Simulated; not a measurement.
Mg2Sn (antifluorite type, space group Fm-3m)

```xyz
3
Lattice="0.0000 3.4080 3.4080 3.4080 0.0000 3.4080 3.4080 3.4080 0.0000" Properties=species:S:1:pos:R:3 pbc="T T T"
Sn     0.0000     0.0000     0.0000
Mg     1.7040     1.7040     1.7040
Mg     5.1120     5.1120     5.1120
```

In this cell atom 1 (Sn, nearest neighbour Mg at 2.951 Å; its periodic images, 4.8 Å or more away, move with it) is moved by s along Cartesian x, unit vector (1.000, 0.000, 0.000); all other atoms and the cell stay fixed.

Computed with PBE (plane waves to 420 eV, PAW, scalar-relativistic). k mesh 10×10×10 (Γ-centred), Fermi-Dirac smearing 0.05 eV. Energies are smeared free energies. With partly filled bands, energies and forces of such displacements shift with the k mesh and the smearing. At this level the bands of Mg2Sn touch or barely overlap; measurements give the solid a gap. Mg2Sn was relaxed with its symmetry unable to fall. The PAW data are the program's earlier set. ΔE is measured from the undisplaced structure.

Successive frames, forces in eV/Å:

```csv
frame,ΔE (meV/cell),F on Sn1,F on Mg2,F on Mg3
s = -0.890 Å,1461,"(2.731, 0.000, 0.000)","(-1.365, 0.000, 0.000)","(-1.365, 0.000, 0.000)"
s = -0.712 Å,990,"(2.518, 0.000, 0.000)","(-1.259, 0.000, 0.000)","(-1.259, 0.000, 0.000)"
s = -0.534 Å,579,"(2.068, 0.000, 0.000)","(-1.034, 0.000, 0.000)","(-1.034, 0.000, 0.000)"
s = -0.356 Å,264,"(1.453, 0.000, 0.000)","(-0.727, 0.000, 0.000)","(-0.727, 0.000, 0.000)"
```

Q: What are the energy and the forces in the next frame, s = -0.178 Å?

A: ΔE (meV/cell) = 67.

| atom | Fx | Fy | Fz |
|---|---|---|---|
| Sn1 | 0.748 | 0.000 | 0.000 |
| Mg2 | -0.374 | 0.000 | 0.000 |
| Mg3 | -0.374 | 0.000 | 0.000 |

(A displaced cell: forces are minus the slopes of the energy, force constants its curvatures, and phonons follow from these.)
